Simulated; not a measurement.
The relaxed structure here is a generated cell of VSi2: the first start was made by placing the elements on the sites of a structure type, and the end was not matched to a known phase here, so it may be hypothetical.

The end point of a relaxation of VSi₂. Space group I4₁/amd (No. 141). Method: PBE (plane waves to 420 eV, PAW, scalar-relativistic).

Space group I4₁/amd, origin choice 1 (No. 141); a = b = 4.787 Å, c = 8.027 Å, α = β = γ = 90.00°

```csv
atom,site,symmetry,x,y,z
Si,8e,2mm.,0.0000,0.0000,0.3113
V,4a,-4m2,0.0000,0.0000,0.0000
```
(The calculation used a cell of 6 atoms; values per cell refer to that cell.)

```yaml
volume_per_atom: 15.33 Å³
band_gap: zero (metallic)
Density of states at the Fermi level: about 0.57 states/eV/atom (0.05 eV Fermi–Dirac broadening, 14×14×14 k-mesh)
magnetic_moment: zero (the starting moments vanished)
shortest_distances: Si–V 2.44 Å; Si–Si 2.60 Å; V–V 3.12 Å
k-mesh: 14×14×14
```

No spin polarisation in the result: the starting moments vanished.

The run could not lose the symmetry of its start, so the end can be a saddle point.
